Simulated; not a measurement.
CdSe (zinc blende, F-43m) at seven volumes, the unnamed program at the r²SCAN level (PAW), scaled uniformly. One row is withheld.

| V (Å³/atom) | P (GPa) | gap on the k-mesh (eV) |
|---|---|---|
| 26.244 | 6.04 | 1.25 |
| 27.109 | ? | ? |
| 27.975 | 1.69 | 1.11 |
| 28.840 | 0.01 | 1.04 |
| 29.705 | -1.42 | 0.97 |
| 30.570 | -2.63 | 0.91 |
| 31.435 | -3.65 | 0.85 |

Problem. Fit the shown pressures and predict the withheld one.

Solution. P = (3/2)B₀(x^(7/2) − x^(5/2))[1 + (3/4)(B′ − 4)(x − 1)] with x = (V₀/V)^(2/3). Least squares on the six rows gives V₀ = 28.844 Å³/atom, B₀ = 51.6 GPa, B′ = 4.54. At V = 27.109, x = 1.0422 and P = 3.69 GPa. The run itself gave 3.68 GPa.

Problem. Do the same for the gap.

Solution. A parabola in y = ln(V/V₀) gives E_g = 1.04 + (-2.2)y + (0)y² eV; at y = -0.0620 that is 1.18 eV. The run gave 1.18 eV.

The cell was relaxed with r²SCAN under the symmetry of its start; phonons on a q-mesh show no instability. Spin–orbit coupling is left out wherever it is not named.

Potentials: the later of the program's two PAW sets.
